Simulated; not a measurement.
YGe in space group Cmcm (No. 63; Ge on 4c, Y on 4c) at seven volumes, PBE in a plane-wave PAW code, shape and atoms relaxed at each. One row is withheld.

```csv
V (Å³/atom),P (GPa)
20.844,9.14
21.531,5.58
22.219,2.56
22.906,0.00
23.593,-2.15
24.280,-3.98
24.967,?
```

Q: Fit the shown pressures and predict the withheld one.

A: P = (3/2)B₀(x^(7/2) − x^(5/2))[1 + (3/4)(B′ − 4)(x − 1)] with x = (V₀/V)^(2/3). Least squares on the six rows gives V₀ = 22.908 Å³/atom, B₀ = 78.1 GPa, B′ = 4.54. At V = 24.967, x = 0.9442 and P = -5.53 GPa. The run itself gave -5.54 GPa.

A made-up cell: these elements were put on the sites of a structure type; the Crystallography Open Database copy checked does not list it. Its standing as an ambient phase is unchecked. Symmetry was held in the PBE relaxation; its stability against distortions is not shown here. The run is not spin-polarised. The volume moved by -16 % from the start of the relaxation.

Potentials: the later of the program's two PAW sets.
